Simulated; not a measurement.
An input for a plane-wave PAW code:

```yaml
crystal:
  lattice:
    - [4.2344970501, 0.0, 0.0]
    - [-2.1172485251, 3.6671820176, 0.0]
    - [0.0, 0.0, 4.5849527626]
  atoms:
    - { symbol: Ac, position: [0.0, 0.0, 0.0] }
    - { symbol: Si, position: [0.3333333333, 0.6666666667, 0.5] }
    - { symbol: Si, position: [0.6666666667, 0.3333333333, 0.5] }
basis:
  ecutwfc: 600
  ecutrho_ratio: 5
kpoints:
  mp_grid: { grid: [6, 6, 4] }
hamiltonian:
  xc: pbesol
scf:
  occupations: { method: gaussian, width: 0.05 }
output:
  forces: true
  stress: true
  eigenvalues: true
relax:
  f_tol: 0.04
  max_steps: 40
  cell: { stress_tol: 0.4, fix: [volume] }
```

The start was a prototype's sites filled with these elements, not a measured cell.

Problem. Predict the main results.

Solution. Energy lowered by 1.2 meV/atom, pressure -3.3 GPa, gap on the mesh zero (metallic) (PBEsol, scalar-relativistic).

What the program printed, in part:

```
Pseudopotentials: kind: paw
Pseudopotential: Ac, paw, valence charge 21, recommended cutoff 590 eV (normal), Ac.paw
Pseudopotential: Si, paw, valence charge 4, recommended cutoff 420 eV (normal), Si.paw
Crystal: 3 atoms, lattice volume = 71.198 Å³
Basis set: ecut = 600 eV, 2389 PW (Γ), exchange–correlation on 80×80×90 points (8 copies of the dense FFT grid, shifted against one another)
Bands: 19, of which v1, the nominal top of the filled ones, is band 15 counted from 1 (14 counted from 0)
Symmetry: 24 space group operations
Space group: P6/mmm (ITA 191), of the structure as read, at distance tolerance 4.1e-5 Å
k-points: 21 of 144
Initial density: superposition of atomic densities (chi_scale 0.1, normalization cell, long waves kept (reshape's long-wave potential 0.00 eV rms))
Initial wavefunctions: pseudopotential atomic-orbital guess
Functional: x = pbesol(κ = 0.804, μ = 0.12346), c = pbesol(β = 0.046)
```

SCF trace (energy estimate counted from the last row; the run made several SCF loops, for ionic steps, more bands or searches for a lower state, numbered loop.iteration):
```
iteration  ΔE (eV)  density residual (eV)
      1.1   -0.078                2.97e-1
      1.2   -0.016                7.89e-2
      1.3  3.3e-03                2.04e-3
      1.4  3.6e-03                5.06e-5
      1.5  3.6e-03                2.40e-6
      1.6  3.6e-03                8.29e-8
      2.1  1.0e-03                3.06e-4
      2.2  1.1e-03                8.46e-5
      2.3  1.1e-03                5.30e-7
      2.4  1.1e-03                1.98e-8
      3.1  1.5e-03                1.31e-3
      3.2  1.7e-03                3.80e-4
      3.3  1.9e-03                1.53e-6
        …        …                      …
      4.5  5.0e-06               2.17e-10
      5.1  2.0e-06                2.26e-8
      5.2    0.000                5.75e-9
      5.3    0.000               5.64e-11
```

```
SCF converged after 3 iterations
Free energy (F): -17103.157914 eV
E sigma→0 (E₀):  -17103.156316 eV
Entropy (-TS):   -0.003197 eV (-1.066 meV/atom)
Fermi energy:    12.154362 eV
--- Per-component energies (eV) ---
  E_band       = -600.368336
  E_kinetic    = 477.816115
  E_local      = -3565.574764  (includes V_loc(G=0)·N_el)
  E_nonlocal   = 684.994396
  E_hartree    = 1281.581442
  E_xc         = -724.092211
  E_vxc        = -318.795240  (∫ρ·V_xc dr)
  E_paw        = -12476.604715  (= ΣΔE_a)
  E_vpaw       = -441.972765  (= ΣTr[D̂ρ^β])
  E_aug_tail   = 0.000673  (compensation charges beyond the density's cutoff)
  E_ewald      = -2781.576582
  E_core_change = 0.300930  (= ΣΔE_core)
  E_smearing   = -0.003197  (= −TS)
--- Forces (eV/Å), atoms counted from 1 ---
  atom   1  Ac     0.00000000     0.00000000     0.00000000
  atom   2  Si     0.00000000     0.00000000     0.00000000
  atom   3  Si     0.00000000     0.00000000     0.00000000
--- Stress (GPa, compression-positive) ---
       -3.238375       0.000000       0.000000
        0.000000      -3.238375       0.000000
        0.000000       0.000000      -3.378530
  P = ⅓ Tr σ = -3.2851 GPa (-32.851 kbar)
--- Relaxed structure (4 steps of the walk, 3 accepted, 1 SCFs on fresh bases) ---
  F+E_penalty+E_count = -17103.15791417 eV   max|allowed force component| = 2.220e-16 eV/Å   (the final SCF, on the basis selected at the relaxed cell)
  cell:  # Å, volume = 71.1982 Å³
    - [4.20430, 0.00000, 0.00000]
    - [-2.10215, 3.64103, 0.00000]
    - [0.00000, 0.00000, 4.65106]
  atoms:
    - { symbol: Ac, position: [0.00000, 0.00000, 0.0] }
    - { symbol: Si, position: [0.33333, 0.66667, 0.5] }
    - { symbol: Si, position: [0.66667, 0.33333, 0.5] }
```

It took of the order of 26 core-seconds on a shared host.

Scalar-relativistic only: spin–orbit splittings of the heavy atoms' levels are missing. The cell is a metal with an odd number of electrons, and spin polarisation wasn't tried. The k-mesh is coarse, so small energy differences aren't converged.
